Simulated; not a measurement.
ScSiO (P4/nmm), relaxed with PBEsol (plane waves, PAW): a = 3.232 Å, b = 3.232 Å, c = 7.449 Å, α = 90.00°, β = 90.00°, γ = 90.00°.

- ΔH_f (eV/atom) = -1.95
- B₀ by P(V) fit (GPa) = 135

### Question
The same phase is relaxed and computed with r²SCAN in the same code. What are the cell and these values now?

### Answer
a = 3.245 Å, b = 3.245 Å, c = 7.526 Å, α = 90.00°, β = 90.00°, γ = 90.00°.

* **ΔH_f (eV/atom)**: -2.02
* **B₀ by P(V) fit (GPa)**: 136

Typed or built starts, not in the databases checked: ScSiO, P4/nmm (Sc on 2c, Si on 2a, O on 2c). All cells were relaxed under the symmetry of their starts (and spin orders); stability against distortions was not tested throughout. Named crystals with no word on spin ran without spin polarisation.

Potentials: the earlier of the program's two PAW sets. The files were generated under PBE; for other functionals the program regenerates the frozen cores, and for LDA and PBEsol the local potential too.

The program is a plane-wave DFT code.

Formation energies count from the lowest solids of the elements computed at the same level, not from gases.
